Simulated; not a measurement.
One crystal and one scan (frozen-phonon scan) at two levels, PBE (plane waves to 420 eV, PAW, scalar-relativistic) and PBEsol (plane waves to 420 eV, PAW, scalar-relativistic), each from its own relaxed cell and on its own mesh. The cell shown is that of PBE.

Starting cell, hypothetical ZrPbO$_{3}$ (space group R3c):

```xyz
10
Lattice="2.9560 1.7066 4.8991 -2.9560 1.7066 4.8991 0.0000 -3.4133 4.8991" Properties=species:S:1:pos:R:3 pbc="T T T"
Pb     0.0000     0.0000    10.4681
Pb     0.0000     0.0000     3.1194
Zr     0.0000     0.0000    14.4784
Zr     0.0000     0.0000     7.1298
O      1.5390    -0.6053     8.5850
O     -1.2937    -1.0302     8.5850
O     -0.2453     1.6354     8.5850
O      0.2453    -1.7778     6.1354
O     -1.6623     0.6765     6.1354
O      1.4170     1.1014     6.1354
```

A phonon eigenvector at Γ is frozen into this cell: atom i moves by Q times the vector below, so Q is the largest atomic displacement, in Å. The cell is held.

| atom | x | y | z |
|---|---|---|---|
| Pb1 | 0.000 | 0.000 | -0.017 |
| Pb2 | 0.000 | 0.000 | -0.017 |
| Zr3 | 0.000 | 0.000 | -0.450 |
| Zr4 | 0.000 | 0.000 | -0.450 |
| O5 | -0.107 | 0.349 | 0.931 |
| O6 | 0.356 | -0.082 | 0.931 |
| O7 | -0.249 | -0.267 | 0.931 |
| O8 | 0.249 | -0.267 | 0.931 |
| O9 | -0.356 | -0.082 | 0.931 |
| O10 | 0.107 | 0.349 | 0.931 |

Spin-orbit coupling is left out, though Pb is heavy. ZrPbO3 is run without spin polarisation. ZrPbO3 was placed on the given prototype; in this space group it isn't among the measured cells at hand, so it is a hypothetical phase, unless it forms under other conditions; the measured ambient cells at hand have space group No. 55. ZrPbO3 was relaxed with its symmetry unable to fall. Percentages come from the unrounded values.

Results of PBE:

Lattice constant a (Å): 5.912
Lattice constant c (Å): 14.70
Relaxed volume (Å³/atom): 14.83
Harmonic wavenumber from the curvature (finite differences) (cm⁻¹ (negative: imaginary)): 234
Shape of the curve: a single well with its minimum at or next to zero displacement

Q: Estimate the PBEsol values.

A: 
| quantity | PBEsol | PBE − PBEsol |
|---|---|---|
| Lattice constant a (Å) | 5.843 | +0.069 (+1.2 %) |
| Lattice constant c (Å) | 14.43 | +0.27 (+1.9 %) |
| Relaxed volume (Å³/atom) | 14.22 | +0.61 (+4.3 %) |
| Harmonic wavenumber from the curvature (finite differences) (cm⁻¹ (negative: imaginary)) | 237 | -3 (-1 %) |

PBE gives the higher value for: lattice constant a; lattice constant c; relaxed volume. They agree on: harmonic wavenumber from the curvature (within 1.5 %). Both give the same shape of the curve: a single well with its minimum at or next to zero displacement. Neither level is exact: the differences show how much the result hangs on the functional.

(A displaced cell: forces are minus the slopes of the energy, force constants its curvatures, and phonons follow from these.)
